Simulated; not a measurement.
## Is this BiTe stable against decomposition?

These are results of DFT PBE, scalar-relativistic, plane waves, PAW, not measurements. Settings: cutoff 420 eV, Γ-centred meshes spaced at most about 0.3 Å⁻¹, and about 0.25 Å⁻¹ or finer for metals (2π included), Gaussian smearing. No spin polarisation.

Energies over the elements count from the elements' standard structures at the same level, with no fitted energy shifts.

Temperature and zero-point effects are left out. Weakly bound directions are ill-defined at this level, which has no dispersion term (Bi2Te3 R-3m). These runs have no spin–orbit coupling, which can matter for Bi and Te. In BiTe P6/mmm an odd number of electrons in the primitive cell allows no gap without spin; a larger cell or a magnetic state could open one. The reference form of Te is held partly by dispersion forces, which this level lacks.

The competitors are the elements and 6 reference phases of this chemical system (from databases or known types: Bi2Te, Bi2Te3, Bi4Te3, Bi8Te9, BiTe, BiTe3), relaxed at the same level; other known phases may be missing.

The candidate was reached from: random cell.

```yaml
crystal:
  lattice:
    - [3.41840, 0.00000, 0.00000]
    - [-1.70920, 2.96042, 0.00000]
    - [0.00000, 0.00000, 6.42639]
  atoms:
    - { symbol: Bi, position: [0.00000, 0.00000, 0.50000] }
    - { symbol: Te, position: [0.00000, 0.00000, 0.00000] }
```

Problem. Where does it stand against these competitors?

Solution. Not stable. Its formation energy is 0.096 eV/atom. The lowest competing mixture at this composition is this:

```json
{"phase": "Bi4Te3", "space group": "R-3m (No. 166)", "source": "COD", "share of atoms": "0.5833", "ΔE_f (eV/atom)": "-0.174"}
{"phase": "Bi2Te3", "space group": "R-3m (No. 166)", "source": "COD", "share of atoms": "0.4167", "ΔE_f (eV/atom)": "-0.241"}
```

The mixture lies at -0.202 eV/atom, and the candidate lies 0.30 eV/atom above it. The candidate matches no cell in the subsets of the Crystallography Open Database and the Materials Project at hand. The margin is far too high for a likely synthesis. The Crystallography Open Database lists this formula in another space group (No. 164, 225).
